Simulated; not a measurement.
CaGaN in space group P4/nmm (No. 129; Ga on 2c, Ca on 2c, N on 2c) at seven volumes, plane-wave PAW PBE, shape and atoms relaxed at each. One row is withheld.

| V (Å³/atom) | P (GPa) |
|---|---|
| 14.786 | 8.74 |
| 15.274 | 5.30 |
| 15.761 | ? |
| 16.249 | 0.00 |
| 16.736 | -2.02 |
| 17.223 | -3.69 |
| 17.711 | -5.07 |

### Question
Fit the shown pressures and predict the withheld one.

### Answer
P = (3/2)B₀(x^(7/2) − x^(5/2))[1 + (3/4)(B′ − 4)(x − 1)] with x = (V₀/V)^(2/3). Least squares on the six rows gives V₀ = 16.248 Å³/atom, B₀ = 73.2 GPa, B′ = 5.02. At V = 15.761, x = 1.0205 and P = 2.40 GPa. The run itself gave 2.42 GPa.

The workflow started from an entry of the Crystallography Open Database (COD). Whether it is the stable phase at ambient conditions was not checked. The PBE relaxation kept the symmetry of its start; whether a distortion lowers the energy is not shown.

Potentials: the later of the program's two PAW sets.
